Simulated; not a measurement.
## Data sheet: GaMo₃N (DFT)

GaMo3N:
```yaml
crystal:
  lattice:
    - [4.06211, 0.00000, 0.00000]
    - [0.00000, 4.06211, 0.00000]
    - [0.00000, 0.00000, 4.06211]
  atoms:
    - { symbol: Ga, position: [0.00000, 0.00000, 0.00000] }
    - { symbol: Mo, position: [0.00000, 0.50000, 0.50000] }
    - { symbol: Mo, position: [0.50000, 0.00000, 0.50000] }
    - { symbol: Mo, position: [0.50000, 0.50000, 0.00000] }
    - { symbol: N, position: [0.50000, 0.50000, 0.50000] }
```

Space group Pm-3m (No. 221), anti-perovskite; conventional cell a = 4.0621 Å, b = 4.0621 Å, c = 4.0621 Å, α = 90.00°, β = 90.00°, γ = 90.00°.

Method: plane-wave PAW PBEsol. Geometry: relaxed at this level of theory. Other levels are named where they apply.

Cell and energy:

- Volume per atom: 13.41 Å³
- Density: 9.21 g/cm³
- Formation energy from the elements (no fitted shifts): -0.26 eV/atom

Electronic structure:

Electronic character: metallic (no gap)
Density of states at the Fermi level: 0.59 states/eV per atom (mean over ±0.08 eV)
Gap with spin–orbit coupling: none (metallic)

Magnetism:

* **Magnetic order**: non-magnetic (starting moments vanished)

Mechanics:

Bulk modulus (Birch–Murnaghan fit): 2640 kbar
Pressure derivative B′: 4.4
Elastic constants (relaxed ions, GPa): C11 = 540, C12 = 128, C44 = 87.2
Mechanical stability: stable (all eigenvalues of C positive)
Hill bulk and shear moduli: 265 and 124 GPa
Young's modulus: 322 GPa
Poisson's ratio: 0.30
Debye temperature from the elastic constants: 514 K

Phonons:

- Highest zone-centre frequency = 615 cm⁻¹
- Zone-centre stability = unstable, softest mode 27i cm⁻¹

The start of the workflow was typed in or built on a structure type; neither database checked (COD, Materials Project) lists it. Whether it is the stable phase at ambient conditions was not checked. Symmetry was held in the PBEsol relaxation; phonons show weakly imaginary modes. The workflow began spin-polarised and lost its moments. As this level gives no gap, shear constants depend on the k-mesh and smearing (Fermi–Dirac, 0.1 eV here). As this level gives no gap, phonon frequencies hold no LO–TO term and depend on the k-mesh and smearing (Fermi–Dirac, 0.1 eV here). The references are the lowest solids computed at this level, not always the standard phases (solids in place of the gases). Scalar-relativistic: spin–orbit coupling is off unless named, which matters more the heavier the elements.

Potentials: the earlier of the program's two PAW sets. The files were generated under PBE; for other functionals the program regenerates the frozen cores, and for LDA and PBEsol the local potential too.
